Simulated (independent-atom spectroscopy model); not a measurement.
Simulated: angle-resolved photoelectron peak ratio of a uniform film on a substrate, with effective attenuation lengths from TPP-2M inelastic mean free paths (nominal band gaps) corrected for elastic scattering by the single-scattering albedo, Dirac-Hartree-Slater cross sections, magic-angle geometry in the dipole approximation. Angles are from the surface normal. Film C (1.99 g/cm³) on SrTiO₃ (5.12 g/cm³), photon energy 1486.7 eV, peaks C 1s (film) and O 1s (substrate).

Attenuation lengths: 2.89 nm for the film peak in the film, 2.39 nm for the substrate peak in the film and 1.58 nm in the substrate.

Q: The model is R = R∞·[1 − exp(−d/(L_f cos θ))]/exp(−d/(L_s cos θ)), with L_f and L_s the lengths of the film and substrate peaks in the film, and R∞ = 1.231 the ratio of the two bulk signals. How thick is the film?

| emission angle (°) | film/substrate ratio |
| --- | --- |
| 0 | 78.8 |
| 10 | 84.2 |
| 20 | 104 |
| 30 | 153 |
| 40 | 289 |

A: d = 10 nm. At normal emission 1 − exp(−d/L_f) = 0.968 and exp(−d/L_s) = 0.0151, which gives R ≈ 78.8.
